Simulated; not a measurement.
SiNF:
```cif
data_F2N2Si2
_chemical_formula_sum 'Si2 N2 F2'
_space_group_name_H-M_alt 'Pmn21'
_space_group_IT_number 31
_space_group_name_Hall 'P 2ac -2'
_cell_length_a 2.90847
_cell_length_b 5.01436
_cell_length_c 4.84549
_cell_angle_alpha 90.000
_cell_angle_beta 90.000
_cell_angle_gamma 90.000
loop_
_atom_site_label
_atom_site_type_symbol
_atom_site_symmetry_multiplicity
_atom_site_Wyckoff_symbol
_atom_site_fract_x
_atom_site_fract_y
_atom_site_fract_z
_atom_site_occupancy
Si1 Si 2 a 0.00000 0.38988 0.99022 1
N1 N 2 a 0.00000 0.51943 0.32185 1
F1 F 2 a 0.00000 0.07223 0.02127 1
```

Relaxed at zero pressure with PBE+D3(BJ) in a plane-wave PAW code.

Problem. The volume is lowered by 9 % and shape and atoms relax at that volume. What pressure results, and how do the axes share the change?

Solution. 5.0 GPa; a -0.7 %, b -7.9 %, c -0.5 %; the energy rises by 13 meV/atom.

Problem. The gap sampled on the k-mesh is 5.16 eV before. And after?

Solution. 5.24 eV.

Problem. Give the new structure.

Solution. 
Space group Pmn2₁ (No. 31); a = 2.8884 Å, b = 4.6190 Å, c = 4.8200 Å, α = β = γ = 90.00°

| atom | site | symmetry | x | y | z |
|---|---|---|---|---|---|
| Si | 2a | m.. | 0.0000 | 0.3856 | 0.9937 |
| N | 2a | m.. | 0.0000 | 0.5109 | 0.3295 |
| F | 2a | m.. | 0.0000 | 0.0397 | 0.0102 |

The phase is kept; no other phase was compared at this pressure.

Space group Pmn2_1. The start of the workflow was typed in or built on a structure type; neither database checked (COD, Materials Project) lists it. Its standing as an ambient phase is unchecked. The cell was relaxed with PBE+D3(BJ) under the symmetry of its start; its stability against distortions is not shown here. The volume moved by -38 % from the start of the relaxation.

Potentials: the earlier of the program's two PAW sets.
